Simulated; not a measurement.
## BaLiSbS3, one structure, two calculations

Cell: a refined structure from the COD whose atoms were relaxed with PBE, the cell held.

```cif
data_BaLiSbS3
_symmetry_space_group_name_H-M 'Pbam'
_symmetry_Int_Tables_number 55
_cell_length_a 11.6730
_cell_length_b 12.1660
_cell_length_c 8.7800
_cell_angle_alpha 90.000
_cell_angle_beta 90.000
_cell_angle_gamma 90.000
loop_
_atom_site_label
_atom_site_type_symbol
_atom_site_symmetry_multiplicity
_atom_site_Wyckoff_symbol
_atom_site_fract_x
_atom_site_fract_y
_atom_site_fract_z
Ba1 Ba 4 h 0.3260 0.4799 0.5000
Ba5 Ba 4 g 0.0060 0.3326 0.0000
Li Li 8 i 0.2354 0.1873 0.2455
Sb17 Sb 4 g 0.3001 0.4660 0.0000
Sb21 Sb 4 h 0.0032 0.2868 0.5000
S25 S 4 g 0.2637 0.2666 0.0000
S29 S 8 i 0.1640 0.5064 0.2061
S37 S 8 i 0.0268 0.1551 0.2895
S45 S 4 h 0.7913 0.2743 0.5000
```

One atom of each set is listed.

First run. The numbers come from a DFT calculation (PBE, plane waves and PAW, scalar-relativistic, 420 eV cutoff, Γ-centred 3×3×3 k-points, Fermi–Dirac smearing 0.02 eV).

```json
{"site": "Ba1", "V_zz (10²¹ V/m²)": "5.80", "η": "0.84"}
{"site": "Ba5", "V_zz (10²¹ V/m²)": "-9.34", "η": "0.02"}
{"site": "Li", "V_zz (10²¹ V/m²)": "-0.088", "η": "0.98"}
{"site": "Sb17", "V_zz (10²¹ V/m²)": "-25.4", "η": "0.17"}
{"site": "Sb21", "V_zz (10²¹ V/m²)": "-24.7", "η": "0.19"}
{"site": "S25", "V_zz (10²¹ V/m²)": "13.98", "η": "0.04"}
{"site": "S29", "V_zz (10²¹ V/m²)": "13.50", "η": "0.06"}
{"site": "S37", "V_zz (10²¹ V/m²)": "13.69", "η": "0.07"}
{"site": "S45", "V_zz (10²¹ V/m²)": "14.23", "η": "0.04"}
```

Second run. The same atoms and settings, except that the functional is r2SCAN and the cutoff is 500 eV.

Problem. Given the first result, estimate the second.

Solution. 

| site | V_zz | η | change of V_zz |
| --- | --- | --- | --- |
| Ba1 | 6.03 | 0.84 | +0.23 |
| Ba5 | -9.73 | 0.02 | -0.39 |
| Li | 0.083 | 0.99 | – |
| Sb17 | -27.2 | 0.15 | -1.83 |
| Sb21 | -26.6 | 0.18 | -1.85 |
| S25 | 14.20 | 0.06 | +0.22 |
| S29 | 13.89 | 0.04 | +0.39 |
| S37 | 14.08 | 0.07 | +0.39 |
| S45 | 14.43 | 0.02 | +0.20 |

The largest change of V_zz along a kept axis is on Sb21, from -24.7 to -26.6. In per cent, |V_zz| changes by +4 on Ba, +7 on Sb, +1 to +3 on S (all sites that start above 0.5). On Li the largest principal value lies along another axis in the second run, so the two V_zz can't be compared directly.

Without spin–orbit coupling (the program notes it for Ba and Sb) the gradients can shift by some per cent, and by up to a factor of two, as the program warns. With these PAW files V_zz is typically within 2 to 3 % of all-electron values, but misses above 10 % occur on Li, Sb.
For the second run: The largest force is 0.3 eV/Å, so the atoms aren't at the calculated equilibrium and relaxing them would move these values.

Of two timed runs behind this (inputs of 48 atoms), the shorter needed 2.7 min of wall time and the longer 3.2 min, on 4 threads of Arm Neoverse V1. Launch command: `dft run input.yaml --threads 4 --pin off --max-ram 8192MiB --backend cpu --events-out ev --progress --plain --runs-dir out`. The hosts were shared with other jobs. The program was a development build.
